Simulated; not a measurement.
Consider the following.

LiBr:
```cif
data_Br4Li4
_chemical_formula_sum 'Li4 Br4'
_space_group_name_H-M_alt 'Fm-3m'
_space_group_IT_number 225
_space_group_name_Hall '-F 4 2 3'
_cell_length_a 5.30992
_cell_length_b 5.30992
_cell_length_c 5.30992
_cell_angle_alpha 90.000
_cell_angle_beta 90.000
_cell_angle_gamma 90.000
loop_
_atom_site_label
_atom_site_type_symbol
_atom_site_symmetry_multiplicity
_atom_site_Wyckoff_symbol
_atom_site_fract_x
_atom_site_fract_y
_atom_site_fract_z
_atom_site_occupancy
Li1 Li 4 a 0.00000 0.00000 0.00000 1
Br1 Br 4 b 0.50000 0.50000 0.50000 1
```
(The calculation used a cell of 2 atoms; values per cell refer to that cell.)

This is the LDA-relaxed structure.

### Question
All from LDA in a plane-wave PAW code, unless another level is named. Predict the static dielectric constant ε0 (ions relaxed, cell fixed).

### Answer
11.6.

### Question
Next, the electronic dielectric constant ε∞ (DFPT)?

### Answer
3.69.

### Question
Predict the Born charges (a third of the trace).

### Answer
Li +1.21, Br -1.21 e.

The cell was relaxed with LDA under the symmetry of its start; phonons on a q-mesh show no instability. Spin–orbit coupling is left out wherever it is not named.

Potentials: the later of the program's two PAW sets.
